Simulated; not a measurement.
**Na2BrCl: two-dimensional strain map**

Method: DFT PBE, scalar-relativistic, plane waves, PAW. The runs took a 420 eV cutoff, a Γ-centred 9×9×9 mesh and Gaussian smearing (0.05 eV). No spin polarisation. Energies are free energies at this smearing, counted from the undisturbed cell; pressure is positive in compression.

The starting cell (as given, not relaxed at this level; it stands at 1.3 GPa, and it needn't be the usual structure):

```
Na Br Cl
1.0
     2.03602    1.17550    6.65812
    -2.03602    1.17550    6.65812
     0.00000   -2.35100    6.65812
Na Br Cl
2 1 1
Direct
  0.25419 0.25419 0.25419
  0.74581 0.74581 0.74581
  0.50000 0.50000 0.50000
  0.00000 0.00000 0.00000
```

The cell is strained by p along both x and y and by q along z, fractional coordinates fixed. Points are written (p, q).

Energy above the undisturbed cell in meV/atom (a dash: not computed):

| p \ q | -0.080 | 0.000 | 0.080 |
| --- | --- | --- | --- |
| -0.080 | 200.8 | ? | ? |
| 0.000 | 37.6 | 0.0 | 2.9 |
| 0.080 | 19.7 | 16.2 | – |

Q: Fill in the withheld energies.

A: (-0.080, 0.000): 103.6; (-0.080, 0.080): 68.2.

Time and hardware: 8 of the runs behind this (PBE single point; inputs of 4 atoms) needed 9.1 to 26 s of wall time each (median 11 s), on one thread (processor not recorded). Launch command: `dft run input.yaml --threads 1 --pin off --max-ram 1228MiB --backend cpu --events-out ev --progress --plain --runs-dir out`. The program was a development build.
